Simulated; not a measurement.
LaBi (rock salt)

```
LaBi
1.0
    0.00000     3.33041     3.33041
    3.33041     0.00000     3.33041
    3.33041     3.33041     0.00000
La Bi
1 1
Cartesian
  3.33041   3.33041   3.33041
  0.00000   0.00000   0.00000
```

The slice is a {100} plane (indices of the conventional cell) through the point (0.500, 0.500, 0.500) (fractional), spanned by u = [100] and v = [0 1 -1] in vectors of this cell: u (4.71 Å) and v (4.71 Å, at 90° to u). It covers one period; positions are fractions (u, v).

Method: PBE (plane waves to 420 eV, PAW, scalar-relativistic). k mesh 12×12×12. Near the nuclei the fields are pseudised (PAW); where an atom keeps semicore shells as valence, they peak there. LaBi is run without spin polarisation. LaBi was relaxed with its symmetry unable to fall. Spin-orbit coupling is left out, though Bi is heavy.

Three fields on this plane, each scaled to ten steps between its own extremes (0 low, 9 high; the total valence density on a logarithmic scale, the potential cut 8 eV below its top; x marks points blanked near nuclei; v = 0 in the bottom row):

Map A
```
|xxxxxx97421000000012479xxxxx|
|xxxxxx96421100000112469xxxxx|
|xxxxxx86422111111122468xxxxx|
|xxxxx9754322222222234579xxxx|
|xxxx976443334444433344679xxx|
|9998765444455555554444567899|
|7766544445667777766544445667|
|4444444456789999987654444444|
|22223345678xxxxxxx8765433222|
|1112234678xxxxxxxxx876432211|
|001123568xxxxxxxxxxx86532110|
|000124579xxxxxxxxxxx97542100|
|000124579xxxxxxxxxxx97542100|
|000124579xxxxxxxxxxx97542100|
|000124579xxxxxxxxxxx97542100|
|000124579xxxxxxxxxxx97542100|
|001123568xxxxxxxxxxx86532110|
|1112234678xxxxxxxxx876432211|
|22223345678xxxxxxx8765433222|
|4444444456789999987654444444|
|7766544445667777766544445667|
|9998765444455555554444567899|
|xxxx976443334444433344679xxx|
|xxxxx9754322222222234579xxxx|
|xxxxxx86422111111122468xxxxx|
|xxxxxx96421100000112469xxxxx|
|xxxxxx97421000000012479xxxxx|
|xxxxxx97421000000012479xxxxx|
```

Map B
```
|xxxxxx00036899999863000xxxxx|
|xxxxxx00146899999864100xxxxx|
|xxxxxx00257899999875200xxxxx|
|xxxxx0003578888888753000xxxx|
|xxxx000246777777777642000xxx|
|0000002456655444556654200000|
|0000024555320000023555420000|
|0002345542000000000245543200|
|33455665200xxxxxxx0025665543|
|6667776300xxxxxxxxx003677766|
|888887520xxxxxxxxxxx02578888|
|999987500xxxxxxxxxxx00578999|
|999987400xxxxxxxxxxx00478999|
|999987400xxxxxxxxxxx00478999|
|999987400xxxxxxxxxxx00478999|
|999987500xxxxxxxxxxx00578999|
|888887520xxxxxxxxxxx02578888|
|6667776300xxxxxxxxx003677766|
|33455665200xxxxxxx0025665543|
|0002345542000000000245543200|
|0000024555320000023555420000|
|0000002456655444556654200000|
|xxxx000246777777777642000xxx|
|xxxxx0003578888888753000xxxx|
|xxxxxx00257899999875200xxxxx|
|xxxxxx00146899999864100xxxxx|
|xxxxxx00036899999863000xxxxx|
|xxxxxx00036899999863000xxxxx|
```

Map C
```
|xxxxxx96200011111000269xxxxx|
|xxxxxx95100122322100159xxxxx|
|xxxxxx84101234443210148xxxxx|
|xxxxx9621124566654211269xxxx|
|xxxx963223466676664322369xxx|
|9998632234666666666432236899|
|6654222346665555566643222456|
|2211123466555555555664321112|
|00001346655xxxxxxx5566431000|
|0001246655xxxxxxxxx556642100|
|001246665xxxxxxxxxxx56664210|
|012356655xxxxxxxxxxx55665321|
|112466655xxxxxxxxxxx55666421|
|113467655xxxxxxxxxxx55676431|
|112466655xxxxxxxxxxx55666421|
|012356655xxxxxxxxxxx55665321|
|001246665xxxxxxxxxxx56664210|
|0001246655xxxxxxxxx556642100|
|00001346655xxxxxxx5566431000|
|2211123466555555555664321112|
|6654222346665555566643222456|
|9998632234666666666432236899|
|xxxx963223466676664322369xxx|
|xxxxx9621124566654211269xxxx|
|xxxxxx84101234443210148xxxxx|
|xxxxxx95100122322100159xxxxx|
|xxxxxx96200011111000269xxxxx|
|xxxxxx96200001110000269xxxxx|
```

Q: Assign the maps to these fields: electron localisation function (ELF); valence electron density; electrostatic potential energy of an electron, from the cell's mean.

A: A is the valence electron density; B is the electrostatic potential energy of an electron, from the cell's mean; C is the electron localisation function (ELF).
